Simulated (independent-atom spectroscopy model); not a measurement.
## X-ray reflectivity of CuO / Al₂O₃

Model calculation of the specular X-ray reflectivity by Parratt recursion with Névot-Croce roughness and Henke factors; no beam divergence or background; θ is the grazing angle of incidence, not 2θ. Photon energy 8047.8 eV; layers from the top.

| layer | density (g/cm³) | thickness (nm) | roughness of its top (nm) |
| --- | --- | --- | --- |
| CuO | 5.59 | 2 | 0.67 |
| Al₂O₃ | 3.95 | substrate | 0.67 |

(θ (°), log₁₀ R): (0.100, 0.00), (0.150, -0.01), (0.200, -0.01), (0.250, -0.02), (0.300, -0.51), (0.350, -1.09), (0.400, -1.43), (0.450, -1.70), (0.500, -1.91), (0.550, -2.10), (0.600, -2.27), (0.650, -2.43), (0.700, -2.57), (0.750, -2.71), (0.800, -2.84), (0.850, -2.97), (0.900, -3.09), (0.950, -3.22), (1.000, -3.34), (1.050, -3.47), (1.100, -3.59), (1.150, -3.71), (1.200, -3.84), (1.250, -3.96), (1.300, -4.09), (1.350, -4.22), (1.400, -4.35), (1.450, -4.48), (1.500, -4.62), (1.550, -4.76), (1.600, -4.90), (1.650, -5.04), (1.700, -5.18), (1.750, -5.33), (1.800, -5.47), (1.850, -5.62), (1.900, -5.77), (1.950, -5.92), (2.000, -6.07), (2.050, -6.21), (2.100, -6.35), (2.150, -6.49), (2.200, -6.63), (2.250, -6.76), (2.300, -6.88), (2.350, -7.00), (2.400, -7.11), (2.450, -7.23), (2.500, -7.34), (2.550, -7.45)

The reflectivity stays below one half from 0.3° on. Away from its ends the grid shows no minima deeper than 0.02 in log₁₀ R, and log₁₀ R is -7.4 at 2.55°.
